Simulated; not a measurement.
Cd:
```
Cd
1.0
    1.57739     0.91070     2.33027
   -1.57739     0.91070     2.33027
    0.00000    -1.82141     2.33027
Cd
1
Direct
  0.00000   0.00000   0.00000
```

Relaxed with LDA. Special points in fractions of this cell's reciprocal vectors: Γ (0.000, 0.000, 0.000); T (0.500, 0.500, 0.500); H2 (0.732, 0.268, 0.500); H0 (0.500, -0.268, 0.268); L (0.500, 0.000, 0.000); S0 (0.384, -0.384, 0.000); S2 (0.616, 0.000, 0.384); F (0.500, 0.000, 0.500).

Problem. List the band energies nearest the Fermi level at these points for LDA in a plane-wave PAW code.

Solution. In eV from the Fermi level; about four levels below and three above (degenerate sets whole), none deeper than 8.9 eV; … stands for higher levels left out; points with the same levels are listed once.

```csv
k,below,above
Γ,-8.64 -8.64,13.06 …
T,-8.14 -8.14 -1.95,0.20 …
H2,-8.65 -8.13,2.01 2.22 …
L,-8.38 -8.17 -2.76 -1.55,…
S0,-8.60 -8.43 -8.26,0.50 0.97 …
F,-8.32 -8.15 -8.04 -0.95,1.78 …
```

Space group R-3m (simple rhombohedral). The workflow started from a Materials Project entry (that database holds measured and hypothetical structures alike); the Crystallography Open Database copy checked does not list it. It is not the phase usual at ambient conditions (space group No. 194). Symmetry was held in the LDA relaxation. An elastic run at this level gives a slightly negative lowest eigenvalue (-2.1 GPa), so the phase is at or near a shear instability; metals' shear constants depend on k-mesh and smearing, and this one was not converged in them. Scalar-relativistic: spin–orbit coupling is off unless named, which matters more the heavier the elements.

Potentials: the later of the program's two PAW sets.
